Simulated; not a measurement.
Values for one crystal, relaxed and computed with an electronic-structure code at the PBE level (PAW); other levels are named.

```yaml
volume_per_atom: 12.38 Å³
band_gap: 1.45 eV (indirect)
valence_band_maximum: on the K–Γ line, 56 % of the way from K
Formation energy from the elements (no fitted shifts): -0.28 eV/atom
Pressure derivative B′: 5.4
smallest_direct_gap_on_the_standard_path: 2.41 eV
conduction_band_minimum: at M (3 equivalent valleys)
```

**Question.** Which compound is it?
(A) YN, rock salt
(B) AlN, P4_2/mnm (Al on 4g, N on 4f)
(C) AlN, rock salt
(D) LiGeN, P6_3mc (Li on 2b, Ge on 2a, N on 2b)

**Answer.** D, LiGeN, P6_3mc (Li on 2b, Ge on 2a, N on 2b)

The first step of the workflow began from a Materials Project structure, measured or hypothetical; the Crystallography Open Database copy checked does not list it. Whether it is the stable phase at ambient conditions was not checked. The cell was relaxed with PBE under the symmetry of its start; whether a distortion lowers the energy is not shown. The references are the lowest solids computed at this level, not always the standard phases (solids in place of the gases). Scalar-relativistic: spin–orbit coupling is off unless named, which matters more the heavier the elements.

Potentials: the later of the program's two PAW sets.
